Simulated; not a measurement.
In plane-wave PAW PBE, CuRhO₂ in the trigonal phase (R-3m; Rh on 3b, Cu on 3a, O on 6c) relaxes to a = 3.122 Å, c = 17.115 Å. Rh has 6 nearest neighbours from 2.06 Å (octahedral); Cu has 2 nearest neighbours from 1.85 Å (linear). Against the elements it lies at -59 kJ/mol of atoms, with no fitted shifts.

The Kohn–Sham gap is 0.65 eV (indirect). The electron mass is 0.38, 0.55, 0.95 mₑ (principal values).

The bulk modulus is 1530 kbar.

The workflow started from an entry of the Crystallography Open Database (COD). Its standing as an ambient phase is unchecked. The PBE relaxation kept the symmetry of its start; its stability against distortions is not shown here. No spin polarisation was allowed. No Hubbard U is applied. The references are the lowest solids computed at this level, not always the standard phases (solids in place of the gases). Spin–orbit coupling is left out wherever it is not named.

Potentials: the later of the program's two PAW sets.
